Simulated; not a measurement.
## PaAs2: reading a single point

```xyz
6
Lattice="4.0137 0.0000 0.0000 0.0000 4.0137 0.0000 0.0000 0.0000 8.2206" Properties=species:S:1:pos:R:3 pbc="T T T"
As    0.0000    2.0068    2.7128
As    2.0068    0.0000    5.5078
As    0.0000    0.0000    0.0000
As    2.0068    2.0068    0.0000
Pa    0.0000    2.0068    6.0421
Pa    2.0068    0.0000    2.1785
```

Single point with r2SCAN, no spin polarisation. Cutoff 500 eV, PAW datasets, 8×8×4 Γ-centred k mesh, fermi-dirac filling (width 0.1 eV).

Problem. Where is the largest force?

Solution. The largest is on As1 (and as large on other atoms): 1.33 eV/Å, components (0.00, 0.00, 1.33). It makes 101° with the line to a nearest neighbour, Pa6 at 2.89 Å.

Problem. Is it stable against the elements?

Solution. -0.98 eV an atom against the elements' usual phases (free molecules for gases, crystals otherwise, with no correction for O₂ or N₂), so it is bound against them; other compounds may still compete. Relaxing would lower it.

Problem. What happens at the Fermi level?

Solution. It is a metal, with about 3.5 states/eV a cell as the mean within 0.25 eV of the Fermi level, mostly Pa f (65 %), As p (19 %) and Pa d (12 %).

Problem. Which element gives electrons and which takes them?

Solution. Bader charges in e: Pa +1.82, As -1.21 to -0.60. In the mean Pa gives up most and As takes most.

Problem. What does the stress say?

Solution. The pressure is 1.3 GPa (compression positive), so with the atoms held at these fractions the cell would first expand; the forces are large, so a full relaxation may end otherwise.

Problem. What do density and ELF say about some of the short contacts?

Solution. As–As at 2.84 Å: least valence density 0.29 e/Å³ and ELF 0.48 there. As–Pa at 2.89 Å: least valence density 0.36 e/Å³ and ELF 0.44 there. These are pseudo-fields; inside the PAW spheres they differ from the all-electron ones.

Origin: a database entry at a rescaled volume.

Time and hardware: the run behind this (6 atoms in its input) needed 81 s on one thread (processor not recorded). The program was a development build.
